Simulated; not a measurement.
# YbSe, a known structure type with other elements, at an estimated volume

```
CELL_PARAMETERS angstrom
4.02058 0.00000 0.00000
-2.01029 3.48193 0.00000
0.00000 0.00000 6.56929
ATOMIC_POSITIONS crystal
Yb 0.00000 0.00000 0.00000
Yb 0.00000 0.00000 0.50000
Se 0.33333 0.66667 0.25000
Se 0.66667 0.33333 0.75000
```

Level: PBEsol, with U_eff = 2.76 eV on Yb f, V = 1.59 eV between Yb f and Se p within 3.412 Å (all-electron-ortho-atomic projectors), no spin polarisation; 420 eV; 5×5×3 (shifted by 0, 0, 0.5 steps) mesh; fermi-dirac occupations (width 0.1368 eV); the program, fixed geometry.

Forces: The forces vanish by the symmetry of the sites.
Charges: Bader charges in e: Yb +1.32, Se -1.32. In the mean Yb gives up most and Se takes most.
Contacts: Yb–Se at 2.84 Å: least valence density 0.13 e/Å³ and ELF 0.07 there. Yb–Yb at 3.28 Å: least valence density 0.10 e/Å³ and ELF 0.07 there. These are pseudo-fields; inside the PAW spheres they differ from the all-electron ones.
Electronic structure: Counting bands on this mesh leaves a gap of 0.40 eV, but it is narrow, so a finer mesh and a narrower smearing would have to settle it.
Stress: The pressure is 5.8 GPa (compression positive), so with the atoms held at these fractions the cell would first expand. The principal stresses 3.7, 3.7, 9.8 GPa differ, so its shape would change too.

Origin: a known structure type with other elements, at an estimated volume, so it need not be a known compound. Caveats: no spin polarisation, so a magnetic state may lie lower; the k mesh is coarse if the cell is a metal; the gap is not wide against the smearing.

The run behind this (4 atoms in its input) needed 28 s on one thread (processor not recorded). The program was a development build.
